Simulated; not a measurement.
Given:

CsSnBr$_{3}$:
```cif
data_Br3CsSn
_chemical_formula_sum 'Cs1 Sn1 Br3'
_space_group_name_H-M_alt 'Pm-3m'
_space_group_IT_number 221
_space_group_name_Hall '-P 4 2 3'
_cell_length_a 5.81925
_cell_length_b 5.81925
_cell_length_c 5.81925
_cell_angle_alpha 90.000
_cell_angle_beta 90.000
_cell_angle_gamma 90.000
loop_
_atom_site_label
_atom_site_type_symbol
_atom_site_symmetry_multiplicity
_atom_site_Wyckoff_symbol
_atom_site_fract_x
_atom_site_fract_y
_atom_site_fract_z
_atom_site_occupancy
Cs1 Cs 1 a 0.00000 0.00000 0.00000 1
Sn1 Sn 1 b 0.50000 0.50000 0.50000 1
Br1 Br 3 c 0.00000 0.50000 0.50000 1
```

This is the r²SCAN-relaxed structure.

Task: All from plane-wave PAW r²SCAN, unless another level is named. Predict the Young's modulus.

Result: 26.3 GPa.

Task: And the elastic constants (relaxed ions, GPa)?

Result: C11 = 50.2, C12 = 7.6, C44 = 5.8.

The cell was relaxed with r²SCAN under the symmetry of its start; of distortions, only those at the zone centre were tested. Spin–orbit coupling is left out wherever it is not named.

Potentials: the later of the program's two PAW sets.
